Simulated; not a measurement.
BN (zinc blende), relaxed and computed with several functionals (plane waves, PAW).

| functional | a (Å) | gap (eV) | B₀ by P(V) fit (GPa) |
|---|---|---|---|
| PBE | 3.624 | 4.46 | 371 |
| LDA | 3.580 | 4.39 | 401 |
| r²SCAN | 3.609 | 4.99 | 391 |
| HSE06 | 3.596 | 5.80 | 403 |

All cells were relaxed under the symmetry of their starts (and spin orders); stability against distortions was not tested throughout.

Potentials: the earlier of the program's two PAW sets. The files were generated under PBE; for other functionals the program regenerates the frozen cores, and for LDA and PBEsol the local potential too.

The program is a plane-wave DFT code.
